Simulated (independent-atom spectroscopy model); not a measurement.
Data sheet for Hf₃Te₂ from an independent-atom model

Density 10.34 g/cm³ (from a DFT-relaxed cell); formula mass 791 g/mol; mass fractions Hf 67.7 %, Te 32.3 %.

**Photon attenuation.** Calculated by the mixture rule from the Elam, Ravel and Sieber tables (narrow beam).

```
hν (keV)  μ/ρ (cm²/g)  half-value layer (mm)  photo (%)  coherent (%)  incoherent (%)
   8.048        190.6                0.00352       97.6           2.4             0.0
      10        204.3                0.00328       98.1           1.8             0.0
    14.1        121.4                0.00552       97.8           2.2             0.1
      15        103.7                0.00646       97.6           2.4             0.1
      40        13.32                 0.0503       94.3           5.0             0.7
      50        7.406                 0.0905       92.3           6.3             1.4
   122.1        2.033                  0.330       89.8           5.2             5.0
     150        1.210                  0.554       85.8           6.1             8.2
     749      0.07881                   8.51       21.3           4.5            74.2
```

**X-ray fluorescence.** Simulated primary fluorescence of a thick homogeneous sample (Sherman equation, xraylib cascade cross sections); no secondary enhancement or detector response. Only a fixed set of main lines is modelled (Kα, Kβ; from Sc Lℓ, Lη, Lα, Lβ1-4,6,15, Lγ1-3; from Gd Mα and Mβ, which are rough), and Siegbahn partners within 80 eV are merged at their weighted mean. Lines under 1 keV or 0.3 % are left out.

Conditions: 30 keV photons, incidence 90°, take-off 30° from the surface.

```
energy (keV)  assignment  relative intensity  depth (μm)
       1.645    Hf Mα1,2                 2.3        0.27
       1.699       Hf Mβ                0.50        0.19
       3.768    Te Lα1,2                 1.4        0.59
       4.029      Te Lβ1                0.96        0.69
       4.101    Te Lβ3,4                0.96        0.72
       6.960       Hf Lℓ                 3.3         1.7
       7.893    Hf Lα1,2               100.0         2.3
       8.139       Hf Lη                 1.9         2.5
       8.905      Hf Lβ4                22.0         3.1
       9.023      Hf Lβ6                 1.5         3.2
       9.023      Hf Lβ1                91.3         3.2
       9.163      Hf Lβ3                30.4         3.3
       9.346   Hf Lβ2,15                26.2         3.5
      10.516      Hf Lγ1                13.4         2.6
      10.866    Hf Lγ2,3                 9.0         2.2
```

The depth is the 1/e sampling depth of each line in this geometry.

**Electron-excited X-ray lines.** Line intensities are computed for a thin foil, without absorption or detector efficiency. Only a fixed set of main lines is modelled (Kα, Kβ; from Sc Lℓ, Lη, Lα, Lβ1-4,6,15, Lγ1-3; from Gd Mα and Mβ, which are rough), and Siegbahn partners within 80 eV are merged at their weighted mean. Lines under 0.5 % are left out.

Conditions: 200 keV beam, spectrum up to 20 keV.

| energy (keV) | assignment | relative intensity |
| --- | --- | --- |
| 1.645 | Hf Mα1,2 | 100.0 |
| 1.699 | Hf Mβ | 29.6 |
| 3.335 | Te Lℓ | 1.3 |
| 3.768 | Te Lα1,2 | 35.1 |
| 4.029 | Te Lβ1 | 15.8 |
| 4.101 | Te Lβ3,4 | 6.5 |
| 4.302 | Te Lβ2,15 | 4.7 |
| 4.572 | Te Lγ1 | 2.2 |
| 4.829 | Te Lγ2,3 | 1.4 |
| 6.960 | Hf Lℓ | 2.5 |
| 7.893 | Hf Lα1,2 | 55.1 |
| 8.139 | Hf Lη | 0.62 |
| 8.905 | Hf Lβ4 | 4.5 |
| 9.023 | Hf Lβ6 | 0.59 |
| 9.023 | Hf Lβ1 | 23.6 |
| 9.163 | Hf Lβ3 | 5.8 |
| 9.346 | Hf Lβ2,15 | 9.6 |
| 10.516 | Hf Lγ1 | 4.3 |
| 10.866 | Hf Lγ2,3 | 2.6 |

**Photoelectron survey.** Peak areas are calculated for a homogeneous solid (computed cross sections, dipole angular factors, TPP-2M paths, tabulated binding energies of the elements, no chemical shifts). The TPP-2M gap parameter is set to 0, which shortens the paths if the solid is an insulator. At this photon energy non-dipole terms are ignored and TPP-2M is extrapolated. Listed are full shells bound by more than 14 eV, with kinetic energy above 150 eV and area above 1 % of the strongest (a doublet is listed only if both partners pass the cuts on binding and kinetic energy, and then whole if its stronger partner passes 1 %); Auger lines and the 2s levels of N, O and F are left out, and shallow levels are bands in real solids.

Conditions: photon energy 9251.7 eV, 54.7° between source and analyser.

| binding energy (eV) | assignment | relative intensity |
| --- | --- | --- |
| 29.9 | Hf 5p3/2 | 3.6 |
| 38.0 | Hf 5p1/2 | 2.3 |
| 64.2 | Hf 5s | 2.7 |
| 103.3 | Te 4p | 6.8 |
| 169.4 | Te 4s | 3.8 |
| 211.5 | Hf 4d5/2 | 13.6 |
| 220.0 | Hf 4d3/2 | 10.4 |
| 380.7 | Hf 4p3/2 | 26.3 |
| 438.2 | Hf 4p1/2 | 15.7 |
| 538.0 | Hf 4s | 15.1 |
| 573.0 | Te 3d5/2 | 5.5 |
| 583.4 | Te 3d3/2 | 4.0 |
| 820.8 | Te 3p3/2 | 21.5 |
| 870.8 | Te 3p1/2 | 12.5 |
| 1006.0 | Te 3s | 16.4 |
| 1662.0 | Hf 3d5/2 | 60.7 |
| 1716.0 | Hf 3d3/2 | 45.6 |
| 2107.0 | Hf 3p3/2 | 100.0 |
| 2365.0 | Hf 3p1/2 | 56.9 |
| 2601.0 | Hf 3s | 47.2 |
| 4341.0 | Te 2p3/2 | 86.7 |
| 4612.0 | Te 2p1/2 | 48.7 |
| 4939.0 | Te 2s | 46.5 |
